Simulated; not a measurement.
## PaSb₂ in the fluorite structure

Level of theory: DFT, PBEsol, scalar-relativistic, collinear spin; plane waves to 420 eV with PAW datasets, 8×8×8 k-mesh, Gaussian smearing of 0.05 eV. The datasets are the program's generated set soft_2.

```
CELL_PARAMETERS angstrom
0.00000 3.57553 3.57553
3.57553 0.00000 3.57553
3.57553 3.57553 0.00000
ATOMIC_POSITIONS crystal
Pa 0.00000 0.00000 0.00000
Sb 0.25000 0.25000 0.25000
Sb 0.75000 0.75000 0.75000
```

The start was a prototype's sites filled with these elements, not a measured cell.

Magnetic state: non-magnetic, site spin moments none.

**Question.** Which orbitals carry the states at the Fermi level, and how many states are there?

**Answer.** Within 0.1 eV of it: Pa 5f 40 %, Sb 5p 37 %, Pa 6d 21 % (shares among the projected shells). The density of states at the Fermi level is about 5.5 states/eV per cell, averaged over 0.3 eV.

Density of states (tetrahedra, averaged over 0.4 eV; states/eV per cell of 3 atoms; energy in eV from the Fermi level; projections on Löwdin-orthogonalised atomic orbitals, summed over sites):

| E | total | Sb 5p | Pa 5f up | Pa 5f down | Pa 6d up | Pa 6d down |
| --- | --- | --- | --- | --- | --- | --- |
| -4.85 | 0.1 | 0.0 | 0.0 | 0.0 | 0.0 | 0.0 |
| -4.45 | 0.5 | 0.3 | 0.0 | 0.0 | 0.0 | 0.0 |
| -4.05 | 0.8 | 0.5 | 0.0 | 0.0 | 0.1 | 0.1 |
| -3.65 | 1.5 | 0.9 | 0.0 | 0.0 | 0.2 | 0.2 |
| -3.25 | 4.1 | 2.5 | 0.0 | 0.0 | 0.7 | 0.7 |
| -2.85 | 3.4 | 2.1 | 0.1 | 0.1 | 0.5 | 0.5 |
| -2.45 | 2.6 | 1.6 | 0.1 | 0.1 | 0.3 | 0.3 |
| -2.05 | 1.8 | 1.1 | 0.1 | 0.1 | 0.2 | 0.2 |
| -1.65 | 1.3 | 0.7 | 0.1 | 0.1 | 0.1 | 0.1 |
| -1.25 | 2.7 | 1.5 | 0.3 | 0.3 | 0.2 | 0.2 |
| -0.85 | 2.5 | 1.2 | 0.4 | 0.4 | 0.2 | 0.2 |
| -0.45 | 2.8 | 1.1 | 0.6 | 0.6 | 0.2 | 0.2 |
| -0.05 | 5.3 | 2.0 | 1.1 | 1.1 | 0.5 | 0.5 |
| 0.35 | 0.6 | 0.2 | 0.1 | 0.1 | 0.0 | 0.0 |
| 0.75 | 18.8 | 0.1 | 8.6 | 8.6 | 0.6 | 0.6 |
| 1.15 | 8.8 | 0.5 | 3.4 | 3.4 | 0.7 | 0.7 |
| 1.55 | 3.8 | 0.4 | 0.7 | 0.7 | 0.9 | 0.9 |
| 1.95 | 5.0 | 0.9 | 0.8 | 0.8 | 1.0 | 1.0 |
| 2.35 | 3.6 | 1.0 | 0.5 | 0.5 | 0.6 | 0.6 |
| 2.75 | 2.7 | 1.0 | 0.3 | 0.3 | 0.5 | 0.5 |
| 3.15 | 1.5 | 0.7 | 0.1 | 0.1 | 0.2 | 0.2 |
| 3.55 | 0.8 | 0.3 | 0.1 | 0.1 | 0.1 | 0.1 |
| 3.95 | 1.5 | 0.3 | 0.0 | 0.0 | 0.2 | 0.2 |
| 4.35 | 2.0 | 0.4 | 0.0 | 0.0 | 0.4 | 0.4 |
| 4.75 | 1.8 | 0.4 | 0.0 | 0.0 | 0.4 | 0.4 |
| 5.15 | 1.7 | 0.6 | 0.0 | 0.0 | 0.3 | 0.3 |

The calculation's cell holds 43 valence electrons, an odd number. Without magnetic order each band takes two, so one stays part-filled and the crystal must be a metal. (Only strong correlation, outside this picture, could make a Mott insulator of it.)

For elements this heavy, spin–orbit coupling would shift levels and gaps; it isn't included here. The starting moments died out; a magnetic state reached from other starts isn't excluded.

Run time: the run behind this (3 atoms in its input, 3 SCF iterations) took 11 s of wall time on 4 threads of Arm Neoverse V1, with a peak memory of 0.62 GiB. Command: `dft run input.yaml --threads 4 --pin off --max-ram 4096MiB --backend cpu --events-out ev --progress --plain --runs-dir out`. The host was shared, and the program was a development build.
